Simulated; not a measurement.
**rocksalt-structured LiAt**

Level of theory: DFT, PBEsol, scalar-relativistic, no spin polarisation; plane waves to 600 eV with PAW datasets, Γ-centred 6×6×6 mesh, 0.05 eV Gaussian smearing. The datasets are the program's generated set soft_2.

```
CELL_PARAMETERS angstrom
0.00000 3.05045 3.05045
3.05045 0.00000 3.05045
3.05045 3.05045 0.00000
ATOMIC_POSITIONS crystal
Li 0.50000 0.50000 0.50000
At 0.00000 0.00000 0.00000
```

The structure was built from a prototype; whether the compound forms in it isn't claimed.

The cell has space group Fm-3m (read at 0.01 Å). In it the stress is 0.00, 0.00, 0.00, 0.00, 0.00, 0.00 GPa and the largest force component 0.000 eV/Å. Each change below starts from this cell, without further relaxation. Stress is in GPa, positive in compression, in the order xx, yy, zz, yz, xz, xy; energies are counted from the cell above.

**Question.** What happens when atom 2 (At) is moved by 0.12 Å along y?

**Answer.** The energy changes by 4.5 meV per cell, and the force on it along the shift is -0.078 eV/Å (−F/u = 0.65 eV/Å²). Stress: -0.02, 0.28, -0.02, 0.00, 0.00, 0.00.
```tsv
atom	Fx (eV/Å)	Fy	Fz
Li1	0.000	0.078	0.000
At2	0.000	-0.078	0.000
```
In a harmonic crystal the energy would rise by −½F·u = ½ × 0.65 × 0.12² eV = 4.7 meV, close to the run's value; the rest is anharmonic or numerical.

**Question.** A single strain component, atoms carried along, gave the stress 0.00, 0.00, 0.00, 0.00, 0.13, 0.00. Which component, and about how large?

**Answer.** An engineering strain of -1 % in xz; the energy changes by 0.2 meV per cell.

For elements this heavy, spin–orbit coupling would shift levels and gaps; it isn't included here. The cutoff lies a little under the one recommended for one of the datasets.

Cost: 3 timed runs behind this (PBEsol single point; inputs of 2 atoms) needed 1.1 to 2.6 s of wall time each, on 4 threads of Arm Neoverse V2. Launch command: `dft run input.yaml --threads 4 --pin off --max-ram 4096MiB --backend cpu --events-out ev --progress --plain --runs-dir out`. The hosts were shared, and the program was a development build.
